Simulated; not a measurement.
Here is the system:

W$_{2}$C:
```yaml
crystal:
  lattice:
    - [3.04921, 0.00000, 0.00000]
    - [-1.52461, 2.64069, 0.00000]
    - [0.00000, 0.00000, 4.65449]
  atoms:
    - { symbol: C, position: [0.00000, 0.00000, 0.00000] }
    - { symbol: W, position: [0.33333, 0.66667, 0.25365] }
    - { symbol: W, position: [0.66667, 0.33333, 0.74635] }
```

This is the r²SCAN-relaxed structure. x, y and z are the axes in which the lattice vectors are written.

### Question
All from r²SCAN in a plane-wave PAW code, unless another level is named. Estimate the bulk modulus (Birch–Murnaghan fit).

### Answer
327 GPa.

### Question
Next, the elastic constants (relaxed ions, GPa)?

### Answer
C11 = 531, C12 = 163, C13 = 263, C14 = -28.4, C33 = 557, C44 = 169.

### Question
Give the highest zone-centre frequency.

### Answer
627 cm^-1.

Space group P-3m1. The r²SCAN relaxation kept the symmetry of its start; of distortions, only those at the zone centre were tested. The run is not spin-polarised. As this level gives no gap, shear constants depend on the k-mesh and smearing (Fermi–Dirac, 0.1 eV here). As this level gives no gap, phonon frequencies hold no LO–TO term and depend on the k-mesh and smearing (Fermi–Dirac, 0.1 eV here). Spin–orbit coupling is left out wherever it is not named.

Potentials: the later of the program's two PAW sets.
